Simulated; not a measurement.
K$_{2}$Sn$_{2}$O$_{3}$:
```
K2Sn2O3
1.0
   -4.18026     4.18026     4.18026
    4.18026    -4.18026     4.18026
    4.18026     4.18026    -4.18026
K Sn O
4 4 6
Direct
  0.01838   0.50000   0.00000
  0.00000   0.01838   0.50000
  0.48162   0.48162   0.48162
  0.50000   0.00000   0.01838
  0.01006   0.01006   0.01006
  0.50000   0.00000   0.48994
  0.48994   0.50000   0.00000
  0.00000   0.48994   0.50000
  0.98304   0.25000   0.23304
  0.51696   0.75000   0.26696
  0.23304   0.98304   0.25000
  0.26696   0.51696   0.75000
  0.25000   0.23304   0.98304
  0.75000   0.26696   0.51696
```

Relaxed with r²SCAN. Special points in fractions of this cell's reciprocal vectors: Γ (0.000, 0.000, 0.000); H (0.500, -0.500, 0.500); N (0.000, 0.000, 0.500); P (0.250, 0.250, 0.250).

List the band energies nearest the valence-band maximum at these points for r²SCAN in a plane-wave PAW code.

In eV from the valence-band maximum; about four levels below and three above (degenerate sets whole), none deeper than 8.9 eV; points with the same levels are listed once.

```
k                                below                     above
-  -----------------------------------  ------------------------
Γ  -2.71 -2.71 -2.71 -1.21 -1.21 -1.21  1.74 1.74 2.62 2.62 2.62
H               -2.22 -2.22 -2.22 0.00            1.54 1.54 1.54
N              -2.48 -2.09 -1.64 -1.50            1.78 2.27 3.13
P              -2.36 -2.36 -1.96 -1.96       2.87 2.87 3.22 3.22
```

Space group I2_13. The first step of the workflow began from a Materials Project structure, measured or hypothetical; the Crystallography Open Database copy checked does not list it. COD files the formula under space group No. 166, so this cell is another polymorph or a model. Its standing as an ambient phase is unchecked. The r²SCAN relaxation kept the symmetry of its start; its stability against distortions is not shown here. Scalar-relativistic: spin–orbit coupling is off unless named, which matters more the heavier the elements.

Potentials: the later of the program's two PAW sets.
